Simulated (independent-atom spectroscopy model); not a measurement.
**Ion backscattering of LiMg₁₄Zn**

Material: LiMg₁₄Zn, density 1.945 g/cm³ (from a DFT-relaxed cell). Simulated ion backscattering from a thin film (Rutherford cross sections with L'Ecuyer screening, mean atomic weights, no energy loss or resonances); ideal resolution, and atoms about as light as the ion give no peak.

Conditions: 2.3 MeV ⁴He ions, scattering angle 170°.

```csv
energy (keV),assignment,relative intensity,kinematic factor,cross section (b/sr)
169,Li,0.21,0.0733,0.00403
1189,Mg,100.0,0.5170,0.136
1803,Zn,46.6,0.7840,0.885
```
